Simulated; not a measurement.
C₁₂Be₄O₁₃ in space group Fm-3m (No. 225; Pearson symbol cF232), PBE+D3(BJ) in a plane-wave PAW code, all energies at zero smearing, with the estimated change up to a 700 eV cutoff added, with one set of potentials and settings (totals compare only within such a set). Cell of 58 atoms (26 O, 8 Be, 24 C): -21518.478 eV.

```csv
element,reference phase,E (eV/atom)
O,"C2/m, 4 atoms in the cell, spin-polarised",-565.0488
Be,"P6_3/mmc, 2 atoms in the cell",-93.1288
C,"P6_3/mmc, 4 atoms in the cell",-251.0887
```

Formation energy per atom, worked out: (-21518.478 − 26×(-565.0488) − 8×(-93.1288) − 24×(-251.0887))/58 = -0.966 eV/atom (-93 kJ per mol of atoms), at 0 K, without zero-point energy or fitted corrections.

The cell is a constructed one: a structure type filled with these elements; neither database checked (COD, Materials Project) lists it. Its standing as an ambient phase is unchecked. The PBE+D3(BJ) relaxation kept the symmetry of its start; its stability against distortions is not shown here. The references are the lowest solids computed at this level, not always the standard phases (solids in place of the gases).

Potentials: the later of the program's two PAW sets.
